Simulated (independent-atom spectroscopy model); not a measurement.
X-ray reflectivity of LiF / Ir / LiNbO₃ / CuO / SiC

Calculated: specular X-ray reflectivity by Parratt recursion with Névot-Croce roughness and Henke factors; no beam divergence or background; θ is the grazing angle of incidence, not 2θ. Photon energy 6930.3 eV; layers from the top.

```tsv
layer	density (g/cm³)	thickness (nm)	roughness of its top (nm)
LiF	2.45	5.49	0.4
Ir	20.73	2.72	0.45
LiNbO₃	4.62	1.93	0.32
CuO	5.87	1.96	0.6
SiC	3.21	substrate	0.65
```

| θ (°) | log₁₀ R |
| --- | --- |
| 0.1 | -0.01 |
| 0.15 | -0.01 |
| 0.2 | -0.02 |
| 0.25 | -0.03 |
| 0.3 | -0.04 |
| 0.35 | -0.11 |
| 0.4 | -0.18 |
| 0.45 | -0.28 |
| 0.5 | -0.41 |
| 0.55 | -0.55 |
| 0.6 | -0.70 |
| 0.65 | -0.84 |
| 0.7 | -0.95 |
| 0.75 | -1.04 |
| 0.8 | -1.10 |
| 0.85 | -1.16 |
| 0.9 | -1.21 |
| 0.95 | -1.27 |
| 1 | -1.33 |
| 1.05 | -1.41 |
| 1.1 | -1.50 |
| 1.15 | -1.60 |
| 1.2 | -1.72 |
| 1.25 | -1.85 |
| 1.3 | -1.99 |
| 1.35 | -2.13 |
| 1.4 | -2.27 |
| 1.45 | -2.41 |
| 1.5 | -2.54 |
| 1.55 | -2.67 |
| 1.6 | -2.81 |
| 1.65 | -2.96 |
| 1.7 | -3.15 |
| 1.75 | -3.36 |
| 1.8 | -3.62 |
| 1.85 | -3.96 |
| 1.9 | -4.41 |
| 1.95 | -5.05 |
| 2 | -5.13 |
| 2.05 | -4.65 |
| 2.1 | -4.36 |
| 2.15 | -4.18 |
| 2.2 | -4.08 |
| 2.25 | -4.03 |
| 2.3 | -4.01 |
| 2.35 | -4.00 |
| 2.4 | -4.00 |
| 2.45 | -4.00 |
| 2.5 | -3.98 |
| 2.55 | -3.96 |
| 2.6 | -3.94 |
| 2.65 | -3.92 |
| 2.7 | -3.92 |
| 2.75 | -3.93 |
| 2.8 | -3.95 |
| 2.85 | -4.00 |
| 2.9 | -4.06 |
| 2.95 | -4.14 |
| 3 | -4.23 |
| 3.05 | -4.33 |

The reflectivity stays below one half from 0.5° on. Away from its ends the grid shows 1 minimum deeper than 0.02 in log₁₀ R, and log₁₀ R is -4.3 at 3.05°.
